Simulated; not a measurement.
Input:

CaO (rock salt, Fm-3m), a = b = c = 4.831 Å, α = β = γ = 90.00°; the cell used has 2 atoms.

This is the PBE-relaxed structure.

All from PBE (plane waves, PAW), unless another level is named. Predict the formation energy from the elements (no fitted shifts).

-2.93 eV/atom.

Next, the band gap?

3.66 eV (indirect).

Predict the conduction-band minimum.

at X (3 equivalent valleys).

What about the valence-band maximum?

at Γ.

The cell was relaxed with PBE under the symmetry of its start. The references are the lowest solids computed at this level, not always the standard phases (solids in place of the gases).

Potentials: the later of the program's two PAW sets.
